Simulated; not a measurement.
Consider the following.

AgBr:
Space group Fm-3m (No. 225); a = b = c = 5.5838 Å, α = β = γ = 90.00°

| atom | site | symmetry | x | y | z |
|---|---|---|---|---|---|
| Ag | 4b | m-3m | 0.5000 | 0.5000 | 0.5000 |
| Br | 4a | m-3m | 0.0000 | 0.0000 | 0.0000 |
(The calculation used a cell of 2 atoms; values per cell refer to that cell.)

This is the LDA-relaxed structure.

Q: All from the unnamed program at the LDA level (PAW), unless another level is named. Predict the Born charges (a third of the trace).

A: Ag +1.51, Br -1.51 e.

Q: What about the static dielectric constant ε0 (ions relaxed, cell fixed)?

A: 12.9.

The LDA relaxation kept the symmetry of its start; phonons on a q-mesh show no instability. No spin polarisation was allowed. Spin–orbit coupling is left out wherever it is not named.

Potentials: the later of the program's two PAW sets.
